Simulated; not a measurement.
What DFT gives for Pa

```yaml
crystal:
  lattice:
    - [0.00000, 2.35362, 2.35362]
    - [2.35362, 0.00000, 2.35362]
    - [2.35362, 2.35362, 0.00000]
  atoms:
    - { symbol: Pa, position: [0.00000, 0.00000, 0.00000] }
```

Method: r2SCAN, no spin polarisation; PAW, plane waves to 500 eV, 12×12×12 Γ-centred mesh, fermi-dirac occupations (width 0.1 eV), atoms fixed.

Stress: The pressure is -3.2 GPa (compression positive), so with the atoms held at these fractions the cell would first shrink.
At the Fermi level: It is a metal, with about 1.6 states/eV a cell as the mean within 0.25 eV of the Fermi level, mostly Pa f (71 %) and Pa d (20 %).
Contacts: Pa–Pa at 3.33 Å: least valence density 0.20 e/Å³ and ELF 0.14 there. Both are smooth PAW fields, read partly inside the augmentation spheres.

Origin: a known structure type with other elements, at an estimated volume, so it need not be a known compound. Caveats: many states at the Fermi level without spin polarisation, so a magnetic state may lie lower.

Run time: the run behind this needed 8.9 s (wall time) on one thread (processor not recorded). The program was a development build.
